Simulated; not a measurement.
In₂Ge₂O₇ single point

input.yaml

```yaml
crystal:
  lattice:
    - [3.22672259, 4.207583, 0.05319741]
    - [3.2457816, -4.22202315, -0.02193312]
    - [1.01392213, -0.0434308, -4.65416088]
  atoms:
    - { symbol: In, position: [0.304883, 0.690167, 0.002321] }
    - { symbol: In, position: [0.688908, 0.321342, 0.986198] }
    - { symbol: Ge, position: [0.23, 0.241126, 0.606323] }
    - { symbol: Ge, position: [0.766578, 0.756786, 0.407346] }
    - { symbol: O, position: [0.987722, 0.996381, 0.50296] }
    - { symbol: O, position: [0.400645, 0.406421, 0.272232] }
    - { symbol: O, position: [0.609826, 0.605825, 0.721383] }
    - { symbol: O, position: [0.400699, 0.071496, 0.789025] }
    - { symbol: O, position: [0.930718, 0.59203, 0.21093] }
    - { symbol: O, position: [0.590395, 0.918526, 0.219012] }
    - { symbol: O, position: [0.085474, 0.40666, 0.790682] }
kpoints:
  mp_grid: { grid: [4, 4, 4], shift: [0.0, 0.5, 0.0] }
magnetization:
  spin_polarized: false
scf:
  occupations: { method: fermi_dirac }
  lower_state_search: "off"
  max_iter: 200
hamiltonian:
  pseudopotentials: { kind: paw }
  xc: r2scan
basis:
  ecutwfc: 500
  fft_grid_basis: typed
output:
  forces: true
  stress: true
  eigenvalues: true
  populations: true
  elf: true
  write_potential: true
  volumetric_format: npy
  dos:
    e_range: [-12, 8]
    de: 0.05
    projected: { site_lists: { Ge: [Ge], In: [In], O: [O] } }
checkpoint:
  read: saved_state
```

The saved state is an earlier solution for the same cell, perhaps on another mesh. 

Output (shortened):

```
Pseudopotentials: kind: paw
Pseudopotential: In, paw, valence charge 13, recommended cutoff 500 eV (meta_gga), In.paw
Pseudopotential: Ge, paw, valence charge 14, recommended cutoff 500 eV (meta_gga), Ge.paw
Pseudopotential: O, paw, valence charge 6, recommended cutoff 500 eV (meta_gga), O.paw
Functional definition: r2SCAN
  exchange = r2scan_x(k0 = k0, k1 = k1, a1 = a1)
  correlation = r2scan_c
Crystal: 11 atoms, lattice volume = 127.090 Å³
Basis set: ecut = 500 eV, 3227 PW (Γ), exchange–correlation on 160×160×144 points (64 copies of the dense FFT grid, shifted against one another)
Bands: 59, of which v1, the nominal top of the filled ones, is band 48 counted from 1 (47 counted from 0)
Symmetry: 1 space group operations
Space group: P1 (ITA 1), of the structure as read, at distance tolerance 5.0e-5 Å
k-points: 32 of 64 (time reversal used)
Initial density: read from a saved state, or passed on in memory by an earlier SCF of this step, an earlier step, the calling program or the single point that the run made first
Functional: x = r2scan, c = r2scan; τ floored in thin density (d = 2e-4 eV/Å³)
SCF iter   1: F=-23809.4639 eV  Δρ=1.06e-3  dr2=3.63e-4  dr2_τ=5.72e-4
SCF iter   2: F=-23809.4640 eV  Δρ=5.48e-4  dr2=9.38e-5  dr2_τ=1.12e-4
SCF iter   3: F=-23809.4640 eV  Δρ=8.10e-5  dr2=6.12e-6  dr2_τ=1.35e-6
SCF iter   4: F=-23809.4640 eV  Δρ=3.02e-5  dr2=8.26e-7  dr2_τ=1.75e-7
SCF iter   5: F=-23809.4640 eV  Δρ=9.24e-6  dr2=6.03e-8  dr2_τ=2.46e-8
Free energy (F): -23809.4640 eV
Harris-Foulkes:  -23809.4640 eV  (|F-HF|=6.22e-8)
Internal energy: -23809.4640 eV  (E = F + TS)
E sigma→0 (E₀):  -23809.4640 eV
Fermi energy:    9.8212 eV
--- Per-component energies (eV) ---
  E_band       = -350.8026
  E_kinetic    = 1981.2138
  E_local      = -9757.6995  (includes V_loc(G=0)·N_el)
  E_nonlocal   = 1943.7447
  E_hartree    = 4046.5948
  E_xc         = -1054.9929
  E_vxc        = -1090.1066  (∫ρ·V_xc dr)
  E_paw        = -13594.0236  (= ΣΔE_a)
  E_vpaw       = -1590.0496  (= ΣTr[D̂ρ^β])
  E_aug_tail   = 0.0074  (compensation charges beyond the density's cutoff)
  E_vtau       = 68.8924  (kinetic-family band-sum trace: ∫τ·v_τ [+ j·A + Jᵃ·Aᵃ] dr)
  E_ewald      = -7373.8446
  E_core_change = -0.4640  (= ΣΔE_core)
  E_smearing   =  0.0000  (= −TS)
--- Stress (GPa, compression-positive) ---
       23.9321       0.2983       1.0344
        0.2982      36.0164      -0.0123
        1.0344      -0.0123      31.7664
  P = ⅓ Tr σ = 30.5716 GPa (305.716 kbar)
--- Löwdin populations: 11 sites ---
  site symbol       q [e]
     0     In     11.6381
     1     In     11.6463
     2     Ge     12.3179
     3     Ge     12.3099
     4      O      6.8313
     5      O      6.8131
     6      O      6.8187
     7      O      6.7963
     8      O      6.8055
     9      O      6.8058
    10      O      6.8009
  spilling = 0.0043 (of n_electrons = 96.0000)
```

Origin: a known structure type with other elements, at an estimated volume, so it need not be a known compound. Caveats: atoms or cell far from equilibrium.

Timing: the run behind this (11 atoms in its input) needed 32 s on one thread (processor not recorded). The program was a development build.
